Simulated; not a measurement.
Question: LiCu₂P₂ in space group I4/mmm (No. 139; P on 4e, Cu on 4d, Li on 2a) is relaxed with PBE (plane waves, PAW). What lattice parameters of the conventional cell result?

Answer: a = 3.899 Å, c = 9.528 Å.

Question: Give the free coordinates with the occupied sites.

Answer: In one choice of origin and axes:

```json
[
 {"atom": "P", "site": "4e", "symmetry": "4mm", "x": "0.0000", "y": "0.0000", "z": "0.3868"},
 {"atom": "Cu", "site": "4d", "symmetry": "-4m2", "x": "0.0000", "y": "0.5000", "z": "0.2500"},
 {"atom": "Li", "site": "2a", "symmetry": "4/mmm", "x": "0.0000", "y": "0.0000", "z": "0.0000"}
]
```

Question: Is it a metal or does it have a gap at this level?

Answer: No gap at this level.

The workflow started from an entry of the Crystallography Open Database (COD). Whether it is the stable phase at ambient conditions was not checked. Symmetry was held in the PBE relaxation; its stability against distortions is not shown here. The run is not spin-polarised.

Potentials: the later of the program's two PAW sets.
